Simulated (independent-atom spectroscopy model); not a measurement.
Simulated ion backscattering from a thin film (Rutherford cross sections with L'Ecuyer screening, mean atomic weights, no energy loss or resonances); ideal resolution, and atoms about as light as the ion give no peak. Conditions: 2 MeV ⁷Li ions, scattering angle 120°.

**Question.** Which composition gives this spectrum?

```
energy (keV)  relative intensity
         818                84.8
         898                76.1
        1675               100.0
```

In this model the signal per atom, relative to the largest, is 0.0530 for the peak at 818, 0.0634 for the peak at 898, 1.00 for the peak at 1675.

A. Mg₁₆Al₁₂Sn
B. Mg₁₅Al₁₁Sn₃
C. Mg₁₄AlSn
D. Mg₆AlSn

**Answer.** A. Assignments: 818 Mg, 898 Al, 1675 Sn. Intensity over signal per atom gives Mg 84.8/0.0530 ≈ 1600, Al 76.1/0.0634 ≈ 1200, Sn 100.0/1.00 ≈ 100, in the ratio 16 : 12 : 1.
